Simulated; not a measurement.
The relaxed structure here is a generated cell of HfN: the first start was made by placing the elements on the sites of a structure type, and the end was not matched to a known phase here, so it may be hypothetical. Known forms of HfN include space group No. 225.

One stationary structure of HfN. Space group P6/mmm (No. 191). The numbers are results of r2SCAN (plane waves to 500 eV, PAW, scalar-relativistic), not measurements.

```cif
data_Hf3N3
_chemical_formula_sum 'Hf3 N3'
_space_group_name_H-M_alt 'P6/mmm'
_space_group_IT_number 191
_space_group_name_Hall '-P 6 2'
_cell_length_a 5.46284
_cell_length_b 5.46284
_cell_length_c 3.19296
_cell_angle_alpha 90.000
_cell_angle_beta 90.000
_cell_angle_gamma 120.000
loop_
_atom_site_label
_atom_site_type_symbol
_atom_site_symmetry_multiplicity
_atom_site_Wyckoff_symbol
_atom_site_fract_x
_atom_site_fract_y
_atom_site_fract_z
_atom_site_occupancy
Hf1 Hf 3 f 0.00000 0.50000 0.00000 1
N1 N 1 a 0.00000 0.00000 0.00000 1
N2 N 2 d 0.33333 0.66667 0.50000 1
```

- Volume per atom: 13.75 Å³
- Band gap: no gap (metallic)
- Density of states at the Fermi level: about 0.27 states/eV/atom (0.05 eV Fermi–Dirac broadening, 10×10×15 k-mesh)
- Magnetic moment: net 0.04 μB/atom, ferromagnetic
- Shortest distances: Hf–N 2.24 Å; Hf–Hf 2.73 Å; N–N 3.15 Å
- k-mesh: 10×10×15

Spin state reached: ferromagnetic (net 0.04 μB/atom); other spin orders were not run from this start.

The run could not lose the symmetry of its start, so the end can be a saddle point.

All atoms sit on sites fixed by symmetry, so only the cell could relax.
